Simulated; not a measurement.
Task: Free-standing sheets of Bi2NiSe4, MnBi2Te4-type layer and W2CCl2, M2XT2 MXene (fcc sites)-type layer are relaxed with r²SCAN+D4 in a plane-wave PAW code. Aligned at the vacuum level, what band offsets and what type of junction result?

Result: Bi2NiSe4: VBM -5.45, CBM -4.58 eV; W2CCl2: VBM -4.06, CBM -3.92 eV. Valence offset 1.39 eV (W2CCl2 higher), conduction offset 0.66 eV (Bi2NiSe4 lower): type III (broken gap).

Mismatch of the primitive lattice constants: 3.985 against 3.367 Å, 18.4 %.

Natural alignment of Kohn–Sham levels: no interface dipole, strain or quasiparticle shift.

Spin orders computed, not proven ground states: Bi2NiSe4, MnBi2Te4-type layer ferromagnetic. All cells were relaxed under the symmetry of their starts (and spin orders); stability against distortions was not tested throughout. Rows with no word on spin ran without spin polarisation. Spin–orbit coupling is left out wherever it is not named. Constructed layers (a layer type filled with these elements): Bi2NiSe4, MnBi2Te4-type layer; W2CCl2, M2XT2 MXene (fcc sites)-type layer.

Potentials: the later of the program's two PAW sets.
